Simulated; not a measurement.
Task: BeSO₄ in space group I-4 (No. 82; S on 2a, Be on 2c, O on 8g) is relaxed with PBE (plane waves, PAW). What lattice parameters of the conventional cell result?

Result: a = 4.605 Å, c = 6.978 Å.

Task: Give the free coordinates with the occupied sites.

Result: In one choice of origin and axes:

| atom | site | symmetry | x | y | z |
|---|---|---|---|---|---|
| S | 2a | -4.. | 0.0000 | 0.0000 | 0.0000 |
| Be | 2c | -4.. | 0.0000 | 0.5000 | 0.2500 |
| O | 8g | 1 | 0.1279 | 0.7659 | 0.1200 |

Task: Is it a metal or does it have a gap at this level?

Result: A gap of 6.90 eV, indirect.

The workflow started from an entry of the Crystallography Open Database (COD). Whether it is the stable phase at ambient conditions was not checked. The cell was relaxed with PBE under the symmetry of its start; whether a distortion lowers the energy is not shown.

Potentials: the later of the program's two PAW sets.
